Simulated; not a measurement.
Rb$_{2}$LiScF$_{6}$, in the lowest among the structures calculated here: Fm-3m (No. 225), cF40; a = 8.3073 Å, b = 8.3073 Å, c = 8.3073 Å, α = 90.00°, β = 90.00°, γ = 90.00°; Rb 8c (0.250, 0.250, 0.250); Li 4b (0.500, 0.500, 0.500); Sc 4a (0.000, 0.000, 0.000); F 24e (0.000, 0.000, 0.244). Calculation: r2SCAN (plane waves to 500 eV, PAW, scalar-relativistic). Element references, the lowest calculated here: Sc (P6₃/mmc), Li (Fm-3m, not the ambient form), Rb (I4/mmm, not the ambient form), F (R-3m, a generated molecular cell); gases are represented by their molecular solids.

Total energies (eV/atom, σ → 0; comparable only within this code, potentials and settings):

| phase | E (eV/atom) |
|---|---|
| Rb2LiScF6 (Fm-3m) | -1377.886 |
| Sc (P6₃/mmc) | -2140.571 |
| Li (Fm-3m) | -205.137 |
| Rb (I4/mmm) | -3277.996 |
| F (R-3m) | -806.898 |
| LiScF4 (I4₁/a) | -932.765 |

What is the formation energy of this Fm-3m form of Rb2LiScF6 from the elements?

E_f = -1377.886 − [2 × (-3277.996) + 1 × (-205.137) + 1 × (-2140.571) + 6 × (-806.898)] / 10 = -3.58 eV/atom (-35.8 eV per formula unit).

Static energies, no anion corrections, no zero-point energy. Values are rounded to 0.01 eV/atom. The compounds carry no spin polarisation.
